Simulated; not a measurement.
**Question.** Free-standing sheets of CaO, P-3m1 layer and ZrS2, 1T layer are relaxed with DFT-PBE with PAW potentials. Aligned at the vacuum level, what band offsets and what type of junction result?

**Answer.** CaO: VBM -4.19, CBM -1.38 eV; ZrS2: VBM -6.47, CBM -5.27 eV. Valence offset 2.28 eV (CaO higher), conduction offset 3.89 eV (ZrS2 lower): type III (broken gap).

Mismatch of the primitive lattice constants: 3.887 against 3.685 Å, 5.5 %.

Natural alignment of Kohn–Sham levels: no interface dipole, strain or quasiparticle shift.

All cells were relaxed under the symmetry of their starts (and spin orders); stability against distortions was not tested throughout. Rows with no word on spin ran without spin polarisation. Spin–orbit coupling is left out wherever it is not named. Constructed layers (a layer type filled with these elements): CaO, P-3m1 layer.

Potentials: the later of the program's two PAW sets.
